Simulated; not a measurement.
In2SbN: balancing the decomposition

The calculation used an electronic-structure code, DFT PBE, scalar-relativistic, plane waves, PAW. All cells share a 420 eV cutoff and Γ-centred k meshes spaced at most about 0.3 Å⁻¹ (about 0.25 or finer for metals, 2π included). No spin polarisation.

Energies over the elements count from the elements' standard structures at the same level (N₂ as a molecule), with no fitted energy shifts.

These are static total energies at zero pressure. Spin–orbit coupling, which can matter for Sb, is left out.

A trial structure of In2SbN (reached from: AlInSb2 type (P-4m2); relaxed: space group P-4m2 (No. 115), a = 3.869 Å, c = 6.625 Å) has a formation energy of 0.307 eV/atom. At its composition the lowest mixture among the elements and 7 reference phases computed alike (others may be missing) consists of these:

```csv
phase,source,ΔE_f (eV/atom)
In (solid),element,-0.002
N2 (gas),element,0.000
InSb (F-43m),COD,-0.128
```

The lowest database cell of In (-0.002) lies slightly below the reference, hence the non-zero entry.

**Question.** Write the balanced decomposition and find its energy per atom, per formula unit and per mole of formula units.

**Answer.** Balancing In, Sb and N gives 2 In2SbN → 2 In + N2 + 2 InSb. The left side holds 8 atoms, and the products take 2/8 (In), 2/8 (N2) and 4/8 (InSb) of them. The mixture therefore lies at 2/8 × (-0.002) + 2/8 × (0.000) + 4/8 × (-0.128) = -0.065 eV/atom. The reaction energy is -0.065 − (0.307) = -0.372 eV/atom. Times 4 atoms that is -1.488 eV per In2SbN, and times 96.485 it is -144 kJ per mole of In2SbN. Decomposition is downhill, so the trial structure is unstable against this mixture. Entropy of the gas would favour the products further at finite temperature.
